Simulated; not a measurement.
CsBr:
```xyz
2
Lattice="4.3895 0.0000 0.0000 0.0000 4.3895 0.0000 0.0000 0.0000 4.3895" Properties=species:S:1:pos:R:3 pbc="T T T"
Cs     0.0000     0.0000     0.0000
Br     2.1947     2.1947     2.1947
```

Relaxed with PBE.

Q: Give charges and volumes of the independent atoms from Bader basins, plane-wave PAW PBE.

A: 

```
atom  Bader charge (e)  Bader volume (Å³)
----  ----------------  -----------------
Cs1              +0.82               39.6
Br2              -0.82               45.0
```

Space group Pm-3m (CsCl type). Symmetry was held in the PBE relaxation. Scalar-relativistic: spin–orbit coupling is off unless named, which matters more the heavier the elements.

Potentials: the later of the program's two PAW sets.
